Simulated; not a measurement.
# CmCl3: single point, PBE +U (Cm: 4.0 eV), ferromagnetic start (computed with an electronic-structure code, plane waves, PAW)

Run with:

```bash
dft run input.yaml --threads 8 --pin off --max-ram 12288MiB --backend cpu --events-out ev --progress --plain --runs-dir out
```

Input file:

```yaml
crystal:
  lattice:
    - [7.318691678, 0.0, 0.0]
    - [-3.6593458389, 6.3381729156, 0.0]
    - [0.0, 0.0, 4.2488333656]
  atoms:
    - { symbol: Cm, position: [0.3333333333, 0.6666666667, 0.25], spin: 7.0 }
    - { symbol: Cm, position: [0.6666666667, 0.3333333333, 0.75], spin: 7.0 }
    - { symbol: Cl, position: [0.3858, 0.3009, 0.25] }
    - { symbol: Cl, position: [0.6991, 0.0849, 0.25] }
    - { symbol: Cl, position: [0.9151, 0.6142, 0.25] }
    - { symbol: Cl, position: [0.6142, 0.6991, 0.75] }
    - { symbol: Cl, position: [0.3009, 0.9151, 0.75] }
    - { symbol: Cl, position: [0.0849, 0.3858, 0.75] }
basis:
  ecutwfc: 420
  ecutrho_ratio: 4
kpoints:
  mp_grid: { grid: [4, 4, 6] }
hamiltonian:
  xc: pbe
  hubbard: { sites: [{ species: Cm, l: f, u_eff: 4.0 }] }
scf:
  occupations: { method: gaussian, width: 0.05 }
  lower_state_search: "off"
output:
  forces: true
  stress: true
  eigenvalues: true
  populations: true
  hubbard: { sites: [{ species: Cm, l: f }] }
magnetization:
  spin_polarized: true
checkpoint:
  read: start.run
  write: ck
  compress: false
  write_wavefunctions: false
  write_every: 100000
```

start.run holds the converged state of an earlier run of the same cell (PBE +U (Cm: 4.0 eV), ferromagnetic start, 2×2×3 mesh).

Q: What does this run give?

A: gap on the mesh 4.35 eV; pressure 1.9 GPa; largest spin moment of an atom 6.80 μB, counted in the atom's sphere (Löwdin populations divide the density otherwise).

Output (shortened):

```
Cm: projections on atomic orbitals take those of the free atom [Xe 4f14 5d10] 5f7 6s2 6p6 6d1 7s2, of charge +0.00 (hamiltonian.pseudopotentials.projection_atoms); the dataset's partial waves leave at most 1.5e-4 of an orbital's norm unspanned inside its sphere
Cl: projections on atomic orbitals take those of the free atom [Ne] 3s2 3p5, of charge +0.00 (hamiltonian.pseudopotentials.projection_atoms); the dataset's partial waves leave at most 2.1e-7 of an orbital's norm unspanned inside its sphere
Engine: dft, aarch64-unknown-linux-gnu
Crystal: 8 atoms, lattice volume = 197.091 Å³
[…]
        0.000000       0.000000       1.625939
  P = ⅓ Tr σ = 1.8867 GPa (18.867 kbar)
--- Löwdin populations: 8 sites ---
  site symbol       q [e]    m [muB]
     0     Cm     17.2739     7.0548
     1     Cm     17.2739     7.0548
     2     Cl      7.2083    -0.0221
     3     Cl      7.2083    -0.0221
     4     Cl      7.2083    -0.0221
     5     Cl      7.2083    -0.0221
     6     Cl      7.2083    -0.0221
     7     Cl      7.2083    -0.0221
  spilling = 0.002598 (of n_electrons = 78.000000)
--- Occupation matrices: 2 shells (run DFT+U table (all-electron-ortho-atomic); ε = 2.06e-4) ---
  Cm0 f_5F: site group C3h (-6)
  Cm0 f_5F up     Tr n = 6.9930  λ = 0.999 0.999 0.999 0.999 0.999 0.999 1.000  [5× xz2 0.20 E'(0.40) | 2× z3 0.50 A'(0.50)]
  Cm0 f_5F dn     Tr n = 0.0911  λ = 0.006 0.007 0.013 0.013 0.017 0.017 0.017  [y(3x2-y2) 0.86 A'(1.00) | z3 1.00 A''(1.00) | 2× z(x2-y2) 0.50 E''(1.00) | 3× xz2 0.33 E'(0.67)]
  Cm1 f_5F: site group C3h (-6)
  Cm1 f_5F up     Tr n = 6.9930  λ = 0.999 0.999 0.999 0.999 0.999 0.999 1.000  [5× xz2 0.20 E'(0.40) | 2× z3 0.50 A'(0.50)]
  Cm1 f_5F dn     Tr n = 0.0911  λ = 0.006 0.007 0.013 0.013 0.017 0.017 0.017  [y(3x2-y2) 0.86 A'(1.00) | z3 1.00 A''(1.00) | 2× z(x2-y2) 0.50 E''(1.00) | 3× xz2 0.33 E'(0.67)]
  Tr n, λ and their labels are of the run-group-symmetrised matrices; stabiliser: 12 of 24 elements of G0×{1,Θ} (closed), max defect 4.2e-15 at τ = 4.4e-5
```

Time: 3.4 s on 8 threads of Arm Neoverse V1 (shared host), peak memory 1 GiB, from a saved state.

Caveats: a lower electronic state may exist; not tested for a lower state; only parallel moments were run, and the real order may differ; spin–orbit coupling is left out; state of the open shells carried from another run; the cell was built from a structure type's sites at the measured volume.
